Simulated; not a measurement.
# Energy landscape near a SrMg3 structure

Computed with DFT PBEsol, scalar-relativistic, plane waves, PAW.

Cutoff 420 eV; k points 12×12×12 on the computed 4-atom cell (Γ-centred); Gaussian smearing, width 0.10 eV; no spin polarisation.

Reference cell:

```
CELL_PARAMETERS angstrom
-2.72145 2.72145 3.83540
2.72145 -2.72145 3.83540
2.72145 2.72145 -3.83540
ATOMIC_POSITIONS crystal
Sr 0.00000 0.00000 0.00000
Mg 0.50000 0.50000 0.00000
Mg 0.75000 0.25000 0.50000
Mg 0.25000 0.75000 0.50000
```

Each variant moves atoms of this cell by the vectors given, if any (Å), and then applies a symmetric strain (tensor components, Cartesian axes). The reference cell isn't relaxed at this level. Energies are per atom at zero smearing, counted from the lowest variant. Pressure is positive in compression.

1. strain (xx yy zz yz xz xy, %) -1.00 -1.00 8.00 0.00 0.00 0.00
2. strain (xx yy zz yz xz xy, %) -0.63 -0.63 8.37 0.00 0.00 0.00
3. strain (xx yy zz yz xz xy, %) 0.72 0.72 -0.78 0.00 0.00 0.00
4. strain (xx yy zz yz xz xy, %) -0.01 -0.01 -1.51 0.00 0.00 0.00
5. strain (xx yy zz yz xz xy, %) 0.21 0.21 3.21 0.00 0.00 0.00; moves: Sr1 (0.000, 0.000, 0.001); Mg2 (0.000, 0.000, 0.049); Mg3 (0.000, 0.000, -0.025); Mg4 (0.000, 0.000, -0.025)

| result | ΔE (meV/atom) | P (GPa) | largest force (eV/Å) |
| --- | --- | --- | --- |
| A | 20.8 | -1.93 | 0.00 |
| B | 24.9 | -2.14 | 0.00 |
| C | 0.0 | -0.38 | 0.00 |
| D | 10.8 | -1.58 | 0.10 |
| E | 2.5 | -0.93 | 0.00 |

Which variant gave which result?

A is 1, B is 2, C is 4, D is 5, E is 3. The pressure falls as the cell grows: from the smallest volume to the largest the variants are 4, 3, 5, 1, 2.

Cost: 5 timed runs behind this (PBEsol single point; inputs of 4 atoms) took 7.6 to 14 s of wall time each (median 9.1 s), on one thread (processor not recorded). Launch command: `dft run input.yaml --threads 1 --pin off --max-ram 1331MiB --backend cpu --events-out ev --progress --plain --runs-dir out`. The program was a development build.
